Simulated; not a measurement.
B2CO (chalcopyrite, I-42d) under volume change, plane-wave PAW PBE, shape and atoms relaxed at each volume.

| V (Å³/atom) | E − E(relaxed) (meV/atom) | P (GPa) | gap on the k-mesh (eV) |
|---|---|---|---|
| 5.919 | 53.2 | 31.39 | 3.05 |
| 6.114 | 22.5 | 19.38 | 3.02 |
| 6.309 | 5.4 | 9.00 | 2.99 |
| 6.504 | 0.0 | 0.01 | 2.96 |
| 6.699 | 4.8 | -7.79 | 2.93 |
| 6.894 | 18.5 | -14.54 | 2.90 |
| 7.090 | 39.9 | -20.39 | 2.87 |

What does a third-order Birch–Murnaghan fit give for V₀, B₀ and B′?

V₀ = 6.50 Å³/atom, B₀ = 279 GPa, B′ = 3.8.

How does the gap respond to pressure near equilibrium?

dE_g/d ln V ≈ -1.0 eV, so dE_g/dP = −(dE_g/d ln V)/B₀ ≈ 3.5 meV/GPa (for the gap sampled on this mesh).

The start of the workflow was typed in or built on a structure type; neither database checked (COD, Materials Project) lists it. Whether it is the stable phase at ambient conditions was not checked. The cell was relaxed with PBE under the symmetry of its start; its stability against distortions is not shown here.

Potentials: the earlier of the program's two PAW sets.
